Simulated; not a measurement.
A starting guess for InRu3N:

```xyz
5
Lattice="3.9263 0.0000 0.0000 0.0000 3.9263 0.0000 0.0000 0.0000 3.9263" Properties=species:S:1:pos:R:3 pbc="T T T"
In     0.0000     0.0000     0.0000
Ru     0.0000     1.9631     1.9631
Ru     1.9631     0.0000     1.9631
Ru     1.9631     1.9631     0.0000
N      1.9631     1.9631     1.9631
```

Spin-polarised; directions of the starting spins, atom by atom: 0 ↑ ↑ ↑ 0.

What pressure does DFT-PBEsol with PAW potentials find here?

27.2 GPa.

Cell and atoms are relaxed under the start's symmetry. What changes?

The volume grows by 8.7 % and the energy changes by -83 meV/atom; space group Pm-3m. Structure at the end of this first relaxation, on a coarse k-mesh:
```xyz
5
Lattice="4.0370 0.0000 0.0000 0.0000 4.0370 0.0000 0.0000 0.0000 4.0370" Properties=species:S:1:pos:R:3 pbc="T T T"
In     0.0000     0.0000     0.0000
Ru     0.0000     2.0185     2.0185
Ru     2.0185     0.0000     2.0185
Ru     2.0185     2.0185     0.0000
N      2.0185     2.0185     2.0185
```

The start of the workflow was typed in or built on a structure type; neither database checked (COD, Materials Project) lists it. Its standing as an ambient phase is unchecked. The PBEsol relaxation kept the symmetry of its start; its stability against distortions is not shown here. The workflow began spin-polarised and lost its moments.

Potentials: the earlier of the program's two PAW sets. The files were generated under PBE; for other functionals the program regenerates the frozen cores, and for LDA and PBEsol the local potential too.
